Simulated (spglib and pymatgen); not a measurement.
K$_{2}$PdBr$_{4}$: one structure

Space group P4/mmm (No. 123); a = b = 7.432 Å, c = 4.332 Å, α = β = γ = 90.00°

```
atom  site  symmetry       x       y       z
----  ----  --------  ------  ------  ------
K       2e      mmm.  0.0000  0.5000  0.5000
Pd      1a     4/mmm  0.0000  0.0000  0.0000
Br      4j      m.2m  0.2340  0.2340  0.0000
```

Q: Which reflections appear in the electron diffraction pattern down [211]?

A: one of each Friedel pair, out to 0.96 1/Å (kinematic intensities, thin crystal, no double diffraction; above 0.5 % of the strongest):

```csv
hkl,g (1/Å),d (Å),I (%)
0 1 -1,0.267,3.743,19
1 -1 -1,0.299,3.343,53
1 -2 0,0.301,3.324,4.1
1 0 -2,0.481,2.080,9.8
1 -3 1,0.484,2.066,23
0 2 -2,0.534,1.871,4.3
2 -3 -1,0.537,1.861,17
2 -2 -2,0.598,1.671,100
2 -4 0,0.602,1.662,1.7
1 1 -3,0.718,1.392,12
1 -4 2,0.722,1.386,4.4
2 -1 -3,0.755,1.324,1.2
3 -5 -1,0.818,1.223,5.2
3 -3 -3,0.897,1.114,8.3
3 -6 0,0.903,1.108,4.7
2 0 -4,0.962,1.040,1.1
```

The structure is the DFT-relaxed one (GGA, GGA+U or r2SCAN) of Materials Project entry mp-27138. Analysis: spglib and pymatgen, 0.01 Å.
